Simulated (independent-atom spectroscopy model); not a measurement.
# Ion backscattering of Tb₂C

Material: Tb₂C, density 7.837 g/cm³ (from a DFT-relaxed cell). Simulated ion backscattering from a thin film (Rutherford cross sections with L'Ecuyer screening, mean atomic weights, no energy loss or resonances); ideal resolution, and atoms about as light as the ion give no peak.

Conditions: 2 MeV ⁴He ions, scattering angle 170°.

```csv
energy (keV),assignment,relative intensity,kinematic factor,cross section (b/sr)
505,C,0.34,0.2526,0.0375
1810,Tb,100.0,0.9048,5.48
```
